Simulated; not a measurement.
Screening note. When phonons scatter at every half wavelength, the thermal conductivity falls to a floor that sound speeds and atom density alone fix.

The reference row is α-quartz SiO2. High-temperature limit of the Cahill–Pohl model. A layer 10 nm thick carries 2 GW/m².

Levels of theory: v_l, v_t, Young's modulus: r²SCAN, elastic tensor, Hill average; volume per atom: r²SCAN, relaxed cell; gap: r²SCAN.

Runs started from generated or typed cells of the structure named: CsCl (for some of its values). Spin–orbit coupling is left out unless named; in separate runs it moves the gap by AgI −0.22 eV (r²SCAN), AgBr −0.08 eV (r²SCAN), CsCl −0.06 eV (r²SCAN).

```tsv
crystal	v_l (km/s)	v_t (km/s)	V (Å³/atom)	Young's modulus (GPa)	E_g (eV)
AgI (zinc blende)	2.55	0.95	35.55	14.1	1.82
AgBr (rock salt)	3.02	1.25	24.20	28.2	1.29
α-quartz SiO2, reference	6.07	4.09	12.62	95.7	6.60
CsCl (CsCl type)	2.88	1.65	35.49	27.0	5.91
```

Working rules: κ_min = k_B n^(2/3)(v_l + 2v_t)/2.48 = 0.5567 (v_l + 2v_t)/V^(2/3); drop = flux × thickness/κ_min; relative value = κ_min/κ_min,ref.

Question: Compute κ_min, temperature drop and relative κ_min for AgBr, showing the steps.

Answer: 
κ_min = 0.5567 × (3.02 + 2 × 1.25)/24.20^(2/3) = 0.367 W/(m·K); temperature drop: 2 GW/m² × 10 nm/0.367 = 54 K; relative κ_min: 0.367/1.464 = 0.25.

Question: Put the candidates in order of relative κ_min, lowest first.

Answer: The same steps for every row:

```csv
crystal,κ_min (W/(m·K)),temperature drop (K),κ_min (relative)
AgI (zinc blende),0.229,87,0.16
AgBr (rock salt),0.367,54,0.25
"α-quartz SiO2, reference",1.464,14,1.00
CsCl (CsCl type),0.319,63,0.22
```

By relative κ_min (lowest first): AgI (0.16 ± 0.0035), CsCl (0.22 ± 0.0048), AgBr (0.25 ± 0.0056), α-quartz SiO2 (1.00 ± 0.022). The ± follows from allowances picked for this note (v_l 3 %, v_t 3 %, volume per atom 1 %), carried to first order and added in quadrature, each row's own inputs moving alone; ≈ joins neighbours closer than their two ± added in quadrature. On this figure 3 of 3 candidates do clearly better than the reference.

κ_min estimates the floor for disordered forms near or above the Debye temperature; it is no prediction for the crystal, which as a rule conducts more, and far more where bonds are stiff. Only crystals with gaps over 1.2 eV at this level were drawn, so that electrons carry little heat when undoped. Where several phases of a formula are at hand, those over 0.1 eV/atom above the lowest were not drawn (by r²SCAN where it compared them, else by the largest value; a layered or molecular lowest phase counts only with a dispersion term); other phases could lie lower still. Crystals of Pb, Bi, Tl or Hg, those whose gap spin–orbit coupling moves by over 0.3 eV, and those of Te, I or Sb with no such test at hand were not drawn. The rows are a sample and no shortlist: familiar crystals first, some related and some not, whatever their agreement with measurement; tables with many equal figures were not kept. Limits of the draw: no hydrogen; for moduli and speeds, an anisotropy index under 2.5, no layered crystals; no unfamiliar magnets, and cubic perovskites only if shown or known to be stable. As a rule kept out of such tables: 4f compounds, open-shell compounds run without a Hubbard term, cells found unstable in the tests at hand, cells close to a higher symmetry, and runs set to a pressure or over 12 % in volume from the crystal's fullest run.
